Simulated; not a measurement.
YMo6S8:
```xyz
15
Lattice="4.5707 2.6389 3.7723 -4.5707 2.6389 3.7723 0.0000 -5.2777 3.7723" Properties=species:S:1:pos:R:3 pbc="T T T"
Y      0.0000     0.0000     0.0000
Mo     0.6391    -1.3876     6.7631
Mo    -0.6391     1.3876     4.5537
Mo     0.8822     1.2473     6.7631
Mo    -0.8822    -1.2473     4.5537
Mo    -1.5213     0.1404     6.7631
Mo     1.5213    -0.1404     4.5537
S      0.0000     0.0000     8.6207
S      0.0000     0.0000     2.6961
S     -1.1075     2.6506     6.6148
S      1.1075    -2.6506     4.7020
S     -1.7417    -2.2845     6.6148
S      1.7417     2.2845     4.7020
S      2.8493    -0.3661     6.6148
S     -2.8493     0.3661     4.7020
```

Relaxed with r²SCAN. Special points in fractions of this cell's reciprocal vectors: Γ (0.000, 0.000, 0.000); T (0.500, 0.500, 0.500); H2 (0.507, 0.493, 0.500); H0 (0.500, -0.493, 0.493); L (0.500, 0.000, 0.000); S0 (0.496, -0.496, 0.000); S2 (0.504, 0.000, 0.496); F (0.500, 0.000, 0.500).

Task: List the band energies nearest the Fermi level at these points for plane-wave PAW r²SCAN.

Result: In eV from the Fermi level; about four levels below and three above (degenerate sets whole), none deeper than 8.9 eV; points with the same levels are listed once.

```
k                     below           above
--  -----------------------  --------------
Γ   -0.39 -0.39 -0.13 -0.13  1.48 1.72 1.72
T   -0.68 -0.68 -0.26 -0.26  1.28 1.28 1.82
L   -0.71 -0.68 -0.42 -0.39  0.15 1.51 1.78
S0  -0.65 -0.51 -0.36 -0.17  1.42 1.77 1.84
```

Space group R-3. The workflow started from a Materials Project entry (that database holds measured and hypothetical structures alike); the Crystallography Open Database copy checked does not list it. Whether it is the stable phase at ambient conditions was not checked. Symmetry was held in the r²SCAN relaxation; its stability against distortions is not shown here. No spin polarisation was allowed. With an odd number of electrons in the cell and no spin polarisation, the count alone makes it a metal. Spin–orbit coupling is left out wherever it is not named.

Potentials: the later of the program's two PAW sets.
